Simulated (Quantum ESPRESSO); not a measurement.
## Band energies of Ge$_{3}$Te$_{2}$Se

```xyz
6
Lattice="4.0984 0.0000 0.0000 -2.0492 3.5493 0.0000 0.0000 0.0000 10.0567" Properties=species:S:1:pos:R:3 pbc="T T T"
Ge     0.0000     0.0000     5.0283
Ge     0.0000     2.3662     1.5269
Ge     2.0492     1.1831     8.5298
Se     0.0000     0.0000     0.0000
Te     0.0000     2.3662     6.7801
Te     2.0492     1.1831     3.2766
```

norm-conserving PBE (stringent potentials; Quantum ESPRESSO, 124 Ry, no spin-orbit coupling); path ΓMKΓALHA,LM,KH; energies in eV from the valence-band maximum.

```csv
k (1/Å),point,band 65,band 66,band 67,band 68,band 69,band 70,band 71,band 72
0.00,Γ,-1.69,-1.57,-1.57,-0.69,-0.58,0.91,0.91,0.97
0.22,,-2.11,-1.67,-1.44,-1.40,-0.38,0.47,0.58,1.53
0.44,,-2.48,-2.29,-1.87,-1.14,-0.66,0.74,0.91,1.49
0.89,M,-3.48,-2.85,-2.49,-2.00,-1.97,1.64,1.88,2.03
1.14,,-3.52,-3.35,-3.20,-1.06,-0.98,0.47,0.76,2.72
1.40,K,-3.02,-3.02,-2.50,-2.42,-2.42,2.19,2.34,2.34
1.74,,-4.14,-2.05,-1.78,-1.68,-0.70,0.62,0.93,1.88
1.91,,-3.42,-1.79,-1.45,-1.45,-0.37,0.80,0.84,1.60
2.08,,-2.57,-1.73,-1.50,-1.28,-0.99,1.22,1.34,1.78
2.42,Γ,-1.69,-1.57,-1.57,-0.69,-0.58,0.91,0.91,0.97
2.42,A,-1.62,-1.45,-1.45,-1.23,0.00,0.23,0.23,0.36
2.60,,-1.97,-1.51,-1.14,-1.06,-0.58,0.73,0.90,1.22
2.95,,-3.04,-2.71,-2.56,-1.54,-0.43,0.61,0.64,2.34
3.13,,-3.35,-3.11,-2.08,-1.64,-0.34,0.34,0.34,1.10
3.30,L,-3.46,-3.33,-1.74,-1.68,-0.05,0.22,0.25,0.26
3.47,,-2.73,-2.46,-2.37,-2.17,-0.89,0.30,1.30,1.74
3.64,,-3.84,-3.45,-1.48,-1.33,-0.96,0.45,1.41,1.53
3.81,H,-4.50,-4.50,-0.91,-0.82,-0.82,0.43,0.80,0.80
4.07,,-3.70,-3.55,-1.85,-1.80,-0.72,0.84,1.65,1.67
4.20,,-3.16,-2.97,-2.31,-2.20,-0.74,0.78,2.23,2.44
4.33,,-2.97,-2.69,-1.96,-1.95,-0.80,0.63,1.79,1.97
4.58,,-2.28,-1.98,-0.89,-0.70,-0.56,0.32,0.77,1.04
4.71,,-1.78,-1.72,-1.19,-0.84,-0.64,0.30,1.00,1.32
4.84,A,-1.62,-1.45,-1.45,-1.23,0.00,0.23,0.23,0.36
4.84,L,-3.46,-3.33,-1.74,-1.68,-0.05,0.22,0.25,0.26
5.15,M,-3.48,-2.85,-2.49,-2.00,-1.97,1.64,1.88,2.03
5.15,K,-3.02,-3.02,-2.50,-2.42,-2.42,2.19,2.34,2.34
5.46,H,-4.50,-4.50,-0.91,-0.82,-0.82,0.43,0.80,0.80
```

The PBE gap is 0.22 eV and nearly direct: the edges lie at A and L, the smallest direct gap within 0.02 eV of it. Another conduction extremum on the path lies within 0.02 eV, too close to call.

Without spin-orbit coupling, band edges of such heavy elements can be off by tenths of an eV. So small a PBE gap in heavy elements may be inverted, where one-shot corrections to single bands mislead.

Geometry relaxed with PBEsol.

The structure is a Materials Project entry; no match was found in the copy of COD used, and its stability was not checked.
